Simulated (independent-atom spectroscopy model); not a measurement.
## X-ray reflectivity of Au / SrTiO₃ / MgF₂ / NbN / SiO₂

Model calculation of the specular X-ray reflectivity by Parratt recursion with Névot-Croce roughness and Henke factors; no beam divergence or background; θ is the grazing angle of incidence, not 2θ. Photon energy 10000 eV; layers from the top.

```tsv
layer	density (g/cm³)	thickness (nm)	roughness of its top (nm)
Au	19.14	27.7	0.36
SrTiO₃	4.68	3.08	0.25
MgF₂	3.05	49.7	0.22
NbN	8.17	3.13	0.66
SiO₂	2.2	substrate	0.47
```

(θ (°), log₁₀ R): (0.060, -0.01), (0.070, -0.01), (0.080, -0.01), (0.090, -0.01), (0.100, -0.02), (0.110, -0.02), (0.120, -0.02), (0.130, -0.02), (0.140, -0.02), (0.150, -0.02), (0.160, -0.03), (0.170, -0.03), (0.180, -0.03), (0.190, -0.03), (0.200, -0.03), (0.210, -0.04), (0.220, -0.04), (0.230, -0.04), (0.240, -0.04), (0.250, -0.04), (0.260, -0.05), (0.270, -0.05), (0.280, -0.05), (0.290, -0.06), (0.300, -0.06), (0.310, -0.06), (0.320, -0.07), (0.330, -0.07), (0.340, -0.08), (0.350, -0.08), (0.360, -0.09), (0.370, -0.10), (0.380, -0.11), (0.390, -0.12), (0.400, -0.14), (0.410, -0.16), (0.420, -0.19), (0.430, -0.24), (0.440, -0.32), (0.450, -0.45), (0.460, -0.58), (0.470, -0.64), (0.480, -0.64), (0.490, -0.78), (0.500, -1.07), (0.510, -1.09), (0.520, -1.12), (0.530, -1.12), (0.540, -0.95), (0.550, -0.98)

The reflectivity stays below one half from 0.44° on. Away from its ends the grid shows 1 minimum deeper than 0.02 in log₁₀ R, and log₁₀ R is -1.0 at 0.55°.
